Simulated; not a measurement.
In PBE in a plane-wave PAW code, Ga₂Cu in the tetragonal phase (P4/mmm; Ga on 2h, Cu on 1a) relaxes to a = 2.856 Å, c = 5.854 Å. Its formation energy from the elements is -0.078 eV/atom, with no fitted shifts.

Electronic character: metallic (no gap).

The workflow started from a Materials Project entry (that database holds measured and hypothetical structures alike); the Crystallography Open Database files this formula in space group No. 123, but the cells were not matched. Whether it is the stable phase at ambient conditions was not checked. The PBE relaxation kept the symmetry of its start; its stability against distortions is not shown here. The run is not spin-polarised. Axis ratios of metals converge slowly with the k-mesh, so a and c are less sure than the volume. The references are the lowest solids computed at this level, not always the standard phases. Spin–orbit coupling is left out wherever it is not named.

Potentials: the later of the program's two PAW sets.
